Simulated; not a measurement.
**Question.** A two-layer Pd film (two close-packed triangular layers, staggered, P-3m1 in the vacuum cell, 2 atoms) is relaxed with plane-wave PAW r²SCAN+D4. What in-plane lattice and thickness result?

**Answer.** a = 2.665 Å; 2.33 Å between the outermost nuclei.

Electronic character: metallic. Work function: 5.24 eV. Magnetic order: ferromagnetic. Net moment: 0.26 μB per atom at 0.1 eV Gaussian smearing on a 30×30 mesh; a run at 0.05 eV on 18×18, at a nearly equal geometry, gave 0.34, so the size of the moment is rough. r²SCAN tends to overestimate magnetism in itinerant metals such as Pd, whose bulk is not ferromagnetic.

The layer was typed in or built on a layer type; whether it exists free-standing was not checked. The r²SCAN+D4 relaxation kept the symmetry of its start; its stability against distortions is not shown here. The final state is ferromagnetic, the only order run, not a proven ground state. Other orbital occupations within this spin state were not tried. The pairwise dispersion correction was not fitted to metals.

Potentials: the later of the program's two PAW sets.
